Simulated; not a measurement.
OsO2 (rutile, P4_2/mnm) under volume change, PBEsol in a plane-wave PAW code, shape and atoms relaxed at each volume.

| V (Å³/atom) | E − E(relaxed) (meV/atom) | P (GPa) |
|---|---|---|
| 9.572 | 95.4 | 35.19 |
| 9.888 | 40.0 | 21.49 |
| 10.203 | 9.4 | 9.86 |
| 10.519 | 0.0 | 0.00 |
| 10.834 | 8.4 | -8.34 |
| 11.150 | ? | ? |
| 11.465 | ? | ? |

Question: Some entries are withheld; supply them.

Answer: 
- 11.465, E − E(relaxed) (meV/atom): 68.3
- 11.465, P (GPa): -21.30
- 11.150, E − E(relaxed) (meV/atom): 32.0
- 11.150, P (GPa): -15.39

Question: What does a third-order Birch–Murnaghan fit give for V₀, B₀ and B′?

Answer: V₀ = 10.52 Å³/atom, B₀ = 301 GPa, B′ = 4.5.

The workflow started from an entry of the Crystallography Open Database (COD). Its standing as an ambient phase is unchecked. Symmetry was held in the PBEsol relaxation; whether a distortion lowers the energy is not shown. No spin polarisation was allowed. Spin–orbit coupling is left out wherever it is not named.

Potentials: the later of the program's two PAW sets.
